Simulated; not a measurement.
MgCN2 (R-3m), relaxed with PBE (plane waves, PAW): a = 3.305 Å, b = 3.305 Å, c = 14.201 Å, α = 90.00°, β = 90.00°, γ = 120.00°.

- gap (eV): 3.77
- ΔH_f (eV/atom): -0.59

Task: The same phase is relaxed and computed with PBEsol in the same code. What are the cell and these values now?

Result: a = b = 3.2612 Å, c = 14.1462 Å, α = β = 90.00°, γ = 120.00°.

- gap (eV): 3.67
- ΔH_f (eV/atom): -0.65

Standing as an ambient phase not checked: MgCN2, R-3m (Mg on 3a, C on 3b, N on 6c). All cells were relaxed under the symmetry of their starts (and spin orders); stability against distortions was not tested throughout.

Potentials: the later of the program's two PAW sets.

The program is a plane-wave DFT code.

Formation energies count from the lowest solids of the elements computed at the same level, not from gases.
